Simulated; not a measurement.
HfSi in space group Pnma (No. 62; Hf on 4c, Si on 4c) is relaxed with DFT-r²SCAN with PAW potentials. What lattice parameters of the conventional cell result?

a = 6.862 Å, b = 3.775 Å, c = 5.226 Å.

Give the free coordinates with the occupied sites.

In one choice of origin and axes:

| atom | site | symmetry | x | y | z |
|---|---|---|---|---|---|
| Hf | 4c | .m. | 0.1755 | 0.2500 | 0.1261 |
| Si | 4c | .m. | 0.0430 | 0.2500 | 0.6390 |

Is it a metal or does it have a gap at this level?

No gap at this level.

The workflow started from a Materials Project entry (that database holds measured and hypothetical structures alike); the Crystallography Open Database files this formula in space group No. 62, but the cells were not matched. Its standing as an ambient phase is unchecked. The r²SCAN relaxation kept the symmetry of its start; its stability against distortions is not shown here. The run is not spin-polarised. Spin–orbit coupling is left out wherever it is not named.

Potentials: the later of the program's two PAW sets.
